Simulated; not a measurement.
GaN (rock salt)

```cif
data_Ga4N4
_chemical_formula_sum 'Ga4 N4'
_space_group_name_H-M_alt 'Fm-3m'
_space_group_IT_number 225
_space_group_name_Hall '-F 4 2 3'
_cell_length_a 4.21948
_cell_length_b 4.21948
_cell_length_c 4.21948
_cell_angle_alpha 90.000
_cell_angle_beta 90.000
_cell_angle_gamma 90.000
loop_
_atom_site_label
_atom_site_type_symbol
_atom_site_symmetry_multiplicity
_atom_site_Wyckoff_symbol
_atom_site_fract_x
_atom_site_fract_y
_atom_site_fract_z
_atom_site_occupancy
Ga1 Ga 4 b 0.50000 0.50000 0.50000 1
N1 N 4 a 0.00000 0.00000 0.00000 1
```
(The calculation used a cell of 2 atoms; values per cell refer to that cell.)

E(V) scan at fixed shape, V₀ the volume above. Symmetry pins the atoms to their sites.

Calculation: PBEsol (plane waves to 420 eV, PAW, scalar-relativistic). k mesh 13×13×13 (Γ-centred), Fermi-Dirac smearing 0.05 eV. E stands for the smeared free energy. GaN was relaxed with its symmetry unable to fall. The relaxation of GaN began in Pnma and ended in this group. This is one of several known forms of GaN; the measured ambient cells at hand have space group No. 186 or 216. ΔE is measured from the relaxed starting cell. The last digit holds for this mesh only.

```csv
V (Å³/atom),ΔE (meV/atom)
7.888,240.0
8.138,157.4
8.389,95.4
8.639,50.8
8.890,21.4
9.140,5.1
9.390,0.0
9.641,4.6
9.891,17.5
10.142,37.5
10.392,63.6
10.643,94.9
10.893,130.6
```

**Question.** What is the fitted pressure derivative B₀′?

**Answer.** 4.6.

**Question.** What bulk modulus B₀ follows from a third-order Birch-Murnaghan fit?

**Answer.** 230 GPa. Check by three points about V = 9.390 Å³/atom, step 0.501: d²E/dV² ≈ (21 − 2·0 + 18) meV / 0.501² = 0.156 eV/Å⁶, and V·d²E/dV² × 160.2 = 234 GPa.

(Under strain, the slope of the energy per volume gives the stress and its curvature an elastic modulus.)
